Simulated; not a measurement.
SiRu:
```
SiRu
1.0
    4.70638     0.00000     0.00000
    0.00000     4.70638     0.00000
    0.00000     0.00000     4.70638
Si Ru
4 4
Cartesian
  0.76436   1.58883   3.11755
  1.58883   3.11755   0.76436
  3.11755   0.76436   1.58883
  3.94203   3.94203   3.94203
  4.09708   2.96249   1.74389
  2.96249   1.74389   4.09708
  1.74389   4.09708   2.96249
  0.60930   0.60930   0.60930
```

Tensor components refer to the Cartesian frame of this cell.

Question: Give the high-frequency dielectric tensor and the Born effective charge tensors of the independent atoms from DFPT, plane-wave PAW r²SCAN.

Answer: 
ε∞:
```
34.6  0.00  0.00
0.00  34.6  0.00
0.00  0.00  34.6
```
Z* of atom 1 (Si), rows: field, columns: displacement, in e:
```
 4.31  -0.39  -0.05
 0.05   4.31  -0.39
 0.39   0.05   4.31
```
Z* of atom 5 (Ru), rows: field, columns: displacement, in e:
```
-4.31  -0.52   0.43
-0.43  -4.31  -0.52
 0.52  -0.43  -4.31
```

Static charges for comparison (Bader): Si1 +0.77, Ru5 -0.77 e. Born charges measure polarisation by displacement and can exceed these by far.

Space group P2_13. Symmetry was held in the r²SCAN relaxation. No spin polarisation was allowed. Scalar-relativistic: spin–orbit coupling is off unless named, which matters more the heavier the elements.

Potentials: the earlier of the program's two PAW sets.
